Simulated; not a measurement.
# La3Cr2N6 with scf.n_extra_bands changed

Computed with a plane-wave PAW code (scalar-relativistic, PAW set soft_2): PBEsol, collinear spin, 420 eV cutoff, k-mesh 12×12×12. These are the settings of the reference run.

Cell:

```xyz
11
Lattice="-1.9013 1.9013 9.8966 1.9013 -1.9013 9.8966 1.9013 1.9013 -9.8966" Properties=species:S:1:pos:R:3 pbc="T T T"
Cr    0.0000    0.0000   11.9170
Cr    0.0000    0.0000    7.8763
La    0.0000    0.0000    3.5445
La    0.0000    0.0000   16.2487
La    0.0000    0.0000    0.0000
N     0.0000    0.0000   13.7154
N     0.0000    1.9013    1.7226
N     1.9013    0.0000    8.1740
N     1.9013    0.0000    1.7226
N     0.0000    1.9013    8.1740
N     0.0000    0.0000    6.0778
```

The reference run of this cell is solved again as a single point with these keys changed:

| key | reference run | changed run |
| --- | --- | --- |
| scf.n_extra_bands | not typed | 8 |

Problem. How far do the results move?

Solution. 

| quantity | reference run | changed run |
| --- | --- | --- |
| energy, changed less reference (meV an atom) | 0 | 0.0 |
| pressure (GPa) | 0.0 | 0.0 |
| largest force (eV/Å) | 0.00 | 0.00 |
| gap on the mesh (eV) | 0.00 | 0.00 |
| moment of the cell (μB) | 1.01 | 1.01 |

It took 23 iterations.

Caveats: a single point, atoms not relaxed again.

Run times: of two timed runs behind this (inputs of 11 atoms), the shorter took 65 s of wall time and the longer 5.5 min, on 8 threads of Arm Neoverse V2. For example: PBEsol cell relaxation, 5.5 min. Launch command: `dft run input.yaml --threads 8 --pin off --max-ram 14336MiB --backend cpu --events-out ev --progress --plain --runs-dir out`. The hosts were shared, and the program was a development build.
